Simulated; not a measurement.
# AlGe2C2: reading a single point

```
C Ge Al
1.0
     6.04841    0.00000    0.00000
     0.00000    6.04841    0.00000
     0.00000    0.00000    3.69764
C Ge Al
4 4 2
Direct
  0.17662 0.67662 0.50000
  0.32338 0.17662 0.50000
  0.82338 0.32338 0.50000
  0.67662 0.82338 0.50000
  0.62750 0.12750 0.00000
  0.87250 0.62750 0.00000
  0.37250 0.87250 0.00000
  0.12750 0.37250 0.00000
  0.00000 0.00000 0.00000
  0.50000 0.50000 0.00000
```

Method: PBE, no spin polarisation; PAW, plane waves to 420 eV, 6×6×9 Γ-centred mesh, fermi-dirac occupations (width 0.1 eV), atoms fixed.

Where is the largest force?

The largest is on Ge5 (and as large on other atoms): 2.72 eV/Å, components (1.92, 1.92, 0.00). It makes 180° with the line to a nearest neighbour, Ge7 at 2.18 Å, pointing away from it.

What do density and ELF say about some of the short contacts?

Ge–Ge at 2.18 Å: least valence density 0.70 e/Å³ and ELF 0.64 there. C–Ge at 2.50 Å: least valence density 0.31 e/Å³ and ELF 0.41 there. Ge–Al at 2.38 Å is left out, since its least density falls inside a PAW sphere. Both are smooth PAW fields, read partly inside the augmentation spheres.

Is there a gap?

It is a metal, with about 5.1 states/eV a cell as the mean within 0.25 eV of the Fermi level, mostly C p (66 %) and Ge p (15 %).

Is it stable against the elements?

2.15 eV an atom against the elements' usual phases (free molecules for gases, crystals otherwise, with no correction for O₂ or N₂), so at this geometry it isn't bound against them. Relaxing would lower it.

Is the cell too large or too small?

The pressure is 8.5 GPa (compression positive), so with the atoms held at these fractions the cell would first expand; the forces are large, so a full relaxation may end otherwise. The principal stresses -19.9, 22.7, 22.7 GPa differ, so its shape would change too.

Origin: a known structure type with other elements, at an estimated volume, so it need not be a known compound. Caveats: atoms or cell far from equilibrium.

The run behind this (10 atoms in its input) took 2.3 min (wall time) on one thread (processor not recorded). The program was a development build.
